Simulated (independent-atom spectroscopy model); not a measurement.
Simulated: specular X-ray reflectivity by Parratt recursion with Névot-Croce roughness and Henke factors; no beam divergence or background; θ is the grazing angle of incidence, not 2θ. Photon energy 8047.8 eV (λ = 1.5406 Å).

Problem. A film of MgO lies on Si (density 2.33 g/cm³, roughness 0.15 nm). What thickness, density and surface roughness give this curve?

(θ (°), log₁₀ R): (0.100, 0.00), (0.150, -0.01), (0.200, -0.01), (0.250, -0.33), (0.300, -0.78), (0.350, -1.32), (0.400, -1.93), (0.450, -2.29), (0.500, -2.27), (0.550, -2.29), (0.600, -2.42), (0.650, -2.66), (0.700, -3.00), (0.750, -3.28), (0.800, -3.29), (0.850, -3.20), (0.900, -3.20), (0.950, -3.30), (1.000, -3.51), (1.050, -3.80), (1.100, -3.99), (1.150, -3.93), (1.200, -3.82), (1.250, -3.80), (1.300, -3.89), (1.350, -4.08), (1.400, -4.34), (1.450, -4.50), (1.500, -4.42), (1.550, -4.30), (1.600, -4.26), (1.650, -4.33), (1.700, -4.51), (1.750, -4.75), (1.800, -4.91), (1.850, -4.83), (1.900, -4.70), (1.950, -4.64), (2.000, -4.70), (2.050, -4.86), (2.100, -5.10), (2.150, -5.26), (2.200, -5.18), (2.250, -5.04), (2.300, -4.97), (2.350, -5.01), (2.400, -5.16), (2.450, -5.39), (2.500, -5.57), (2.550, -5.50), (2.600, -5.35), (2.650, -5.27), (2.700, -5.30), (2.750, -5.43), (2.800, -5.65), (2.850, -5.84), (2.900, -5.79), (2.950, -5.63), (3.000, -5.54), (3.050, -5.55)

Solution. The curve was made with thickness 12.4 nm, density 3.09 g/cm³ and roughness 0.17 nm. In a fit the fringe spacing fixes the thickness, the fringe contrast, and the critical angle where the film's is the higher one, the density, and the decay at high angle the roughness. Three successive clear minima on this grid, from 2.15° to 2.85°, give λ/(2Δsin θ) ≈ 13 nm without a refraction correction.
